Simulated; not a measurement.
InP (zinc blende, space group No. 216) at seven volumes, plane-wave PAW PBEsol, scaled uniformly. One row is withheld.

| V (Å³/atom) | P (GPa) | gap on the k-mesh (eV) |
|---|---|---|
| 23.110 | 7.83 | 1.06 |
| 23.871 | ? | ? |
| 24.633 | 2.19 | 0.73 |
| 25.395 | 0.00 | 0.56 |
| 26.157 | -1.85 | 0.41 |
| 26.919 | -3.40 | 0.25 |
| 27.681 | -4.71 | 0.10 |

**Question.** Fit the shown pressures and predict the withheld one.

**Answer.** Third-order Birch–Murnaghan: P = (3/2)B₀(x^(7/2) − x^(5/2))[1 + (3/4)(B′ − 4)(x − 1)] with x = (V₀/V)^(2/3). Least squares on the six rows gives V₀ = 25.395 Å³/atom, B₀ = 66.73 GPa, B′ = 4.63. At V = 23.871, x = 1.0421 and P = 4.77 GPa. The run itself gave 4.77 GPa.

**Question.** Do the same for the gap.

**Answer.** A parabola in y = ln(V/V₀) gives E_g = 0.57 + (-5.3)y + (-1)y² eV; at y = -0.0619 that is 0.89 eV. The run gave 0.89 eV.

Space group F-43m (zinc blende). Symmetry was held in the PBEsol relaxation. Scalar-relativistic: spin–orbit coupling is off unless named, which matters more the heavier the elements.

Potentials: the earlier of the program's two PAW sets. The files were generated under PBE; for other functionals the program regenerates the frozen cores, and for LDA and PBEsol the local potential too.
